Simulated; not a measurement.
**A decomposition energy, worked out: As2S**

Level of theory: DFT PBE, scalar-relativistic, plane waves, PAW. Settings: cutoff 420 eV, Γ-centred meshes spaced at most about 0.3 Å⁻¹, and about 0.25 Å⁻¹ or finer for metals (2π included), Gaussian smearing. No spin polarisation.

Formation energies are uncorrected and refer to the elements' standard structures at the same level.

All energies are static (0 K, no zero-point motion). Weakly bound directions are ill-defined at this level, which has no dispersion term (AsS P2_1/c). The reference forms of As and S are held partly by dispersion forces, which this level lacks.

A trial structure of As2S (reached from: SiPt2 type (I4/mmm); relaxed: space group I4/mmm (No. 139), a = 3.801 Å, c = 8.789 Å) has a formation energy of 0.475 eV/atom. At its composition the lowest mixture among the elements and 5 reference phases computed alike (others may be missing) consists of these:

```
       phase             source  ΔE_f (eV/atom)
  As (solid)            element          -0.001
AsS (P2_1/c)  Materials Project          -0.147
```

The lowest database cell of As (-0.001) lies slightly below the reference, hence the non-zero entry.

**Question.** Write the balanced decomposition and find its energy per atom, per formula unit and per mole of formula units.

**Answer.** Balancing As and S gives As2S → As + AsS. The left side holds 3 atoms, and the products take 1/3 (As) and 2/3 (AsS) of them. The mixture therefore lies at 1/3 × (-0.001) + 2/3 × (-0.147) = -0.098 eV/atom. The reaction energy is -0.098 − (0.475) = -0.573 eV/atom. Times 3 atoms that is -1.719 eV per As2S, and times 96.485 it is -166 kJ per mole of As2S. Decomposition is downhill, so the trial structure is unstable against this mixture.
